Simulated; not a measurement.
Input:

NbGa3:
```
NbGa3
1.0
   -1.89546     1.89546     4.36082
    1.89546    -1.89546     4.36082
    1.89546     1.89546    -4.36082
Nb Ga
1 3
Direct
  0.00000   0.00000   0.00000
  0.50000   0.50000   0.00000
  0.75000   0.25000   0.50000
  0.25000   0.75000   0.50000
```

This is the r²SCAN-relaxed structure.

Q: All from r²SCAN (plane waves, PAW), unless another level is named. Estimate the density of states at the Fermi level.

A: 0.15 states/eV per atom (mean over ±0.08 eV).

Q: What about the formation energy from the elements (no fitted shifts)?

A: -0.35 eV/atom.

Space group I4/mmm. The workflow started from a Materials Project entry (that database holds measured and hypothetical structures alike); the Crystallography Open Database files this formula in space group No. 139, but the cells were not matched. Whether it is the stable phase at ambient conditions was not checked. The r²SCAN relaxation kept the symmetry of its start; its stability against distortions is not shown here. The run is not spin-polarised. The references are the lowest solids computed at this level, not always the standard phases. Spin–orbit coupling is left out wherever it is not named.

Potentials: the later of the program's two PAW sets.
